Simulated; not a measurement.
A: PbS (rock salt), a = 5.9027 Å, b = 5.9027 Å, c = 5.9027 Å, α = 90.00°, β = 90.00°, γ = 90.00°
B: Os (fcc, Cu type), a = b = c = 3.821 Å, α = β = γ = 90.00°
C: hypothetical Ta (diamond), a = b = c = 6.003 Å, α = β = γ = 90.00°

Scan: energy against volume (even scaling of the relaxed cell, symmetry kept). One method and one kind of scan serve all of them; meshes and ranges differ. All were relaxed with their symmetry unable to fall. Os is run without spin polarisation. Spin-orbit coupling is left out. Ta is run without spin polarisation. Ta was placed on the diamond prototype; in this space group it isn't among the measured cells at hand, so it is a hypothetical phase, unless it forms under other conditions; the measured ambient cells at hand have space group No. 229. The relaxation of PbS began in P3_121 and ended in this group. The fcc cell of Os isn't its stable bulk form, which is hcp (space group No. 194). Where atoms approach within three quarters of the sum of covalent radii the PAW spheres overlap much, and the results are unchecked.

Order them by bulk modulus (fitted) (highest first) at the level PBEsol (plane waves to 420 eV, PAW, scalar-relativistic).

B (423 GPa), C (75.4 GPa), A (59.5 GPa)

(A scan under strain: stresses follow from slopes of the energy per volume, elastic moduli from its curvatures.)
